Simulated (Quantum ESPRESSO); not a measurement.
**Electric field gradients in H$_{4}$BrN (changed cell)**

```
BrH4N
1.0
    4.02010     0.00000     0.00000
    0.00000     4.02010     0.00000
    0.00000     0.00000     3.96010
H Br N
4 1 1
Direct
  0.14974   0.14974   0.84859
  0.14974   0.85026   0.15141
  0.85026   0.85026   0.84859
  0.85026   0.14974   0.15141
  0.50000   0.50000   0.50000
  0.00000   0.00000   0.00000
```
The cell was made here from a computed Materials Project entry: strained by -1 % along the cube axis and by +0.5 % across it, atoms relaxed (PBE without dispersion, pw.x of a modified build of Quantum ESPRESSO, symmetry kept). The parent is H4BrN in P-43m; whether this form has been observed was not checked. Stability against distortions was not tested.

Computed: field gradients by the PAW reconstruction of the field gradient on a scalar-relativistic PBE ground state (Quantum ESPRESSO, JTH datasets), 30 Ha, k-mesh 6×6×6 through Γ.

```json
[
 {"site": "H (atoms 1, 2, 3, 4)", "site symmetry": "m", "Vzz (10²¹ V/m²)": "2.68", "η_Q": "0.00", "∣C_Q∣ (MHz)": "0.19 (²H)"},
 {"site": "Br (atom 5)", "site symmetry": "-42m", "Vzz (10²¹ V/m²)": "-0.77", "η_Q": "0.00", "∣C_Q∣ (MHz)": "5.82 (⁷⁹Br)"},
 {"site": "N (atom 6)", "site symmetry": "-42m", "Vzz (10²¹ V/m²)": "under 0.2", "η_Q": "–", "∣C_Q∣ (MHz)": "under 0.096 (¹⁴N)"}
]
```

Quadrupole moments taken as inputs (sizes, barn, from the tables of PySCF and pymatgen): ²H 0.00286, ⁷⁹Br 0.313, ¹⁴N 0.0204.

Convention: |Vzz| is the largest principal value, η_Q = (Vxx − Vyy)/Vzz, |C_Q| = |eQVzz/h|. Cores are frozen. Against all-electron runs on small test molecules, this scheme's |Vzz| missed by −3 to +1 % on H, −5 % on Br. Static lattice: thermal averaging is not included.
